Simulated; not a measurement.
## SnBi: axial (c/a) deformation path

These are results of DFT PBEsol, scalar-relativistic, plane waves, PAW, not measurements. Settings: plane waves to 300 eV, k-mesh 16×16×10 (Γ-centred), Gaussian smearing 0.15 eV. Spin–orbit coupling is left out, which can shift energies with elements as heavy as these. The cutoff lies under the one recommended for these potentials. No spin polarisation. Energies are free energies at this smearing, counted from the undisturbed cell; pressure is positive in compression.

The starting cell (as given, not relaxed at this level; it stands at -3.0 GPa, and it needn't be the usual structure):

```
CELL_PARAMETERS angstrom
1.97081 -2.75311 0.00000
1.97081 2.75311 0.00000
0.00000 0.00000 5.55288
ATOMIC_POSITIONS crystal
Sn 0.00000 0.00000 0.00000
Bi 0.50000 0.50000 0.50000
```

At fixed volume and fractional coordinates, lengths along (0.000, 0.000, 1.000) are scaled against those across it; ρ is that ratio over its starting value. The cell is metallic on the mesh throughout.

```
    ρ  ΔE (meV/atom) pressure (GPa)
0.800           43.3            -1.7
0.850           27.1            -2.2
0.920              ?               ?
0.960              ?               ?
1.000            0.0            -3.0
1.050            5.4            -2.9
1.100           17.8            -2.5
1.200           78.3            -1.2
1.300          169.9             0.7
```

Problem. Give the withheld values.

Solution. ΔE (meV/atom) at ρ = 0.920: 7.5; pressure (GPa) at ρ = 0.920: -2.7; ΔE (meV/atom) at ρ = 0.960: 0.7; pressure (GPa) at ρ = 0.960: -2.9.

Cost: 9 runs of about 3.4 core-minutes in all, on Intel Xeon Processor @ 2.70GHz (shared hosts).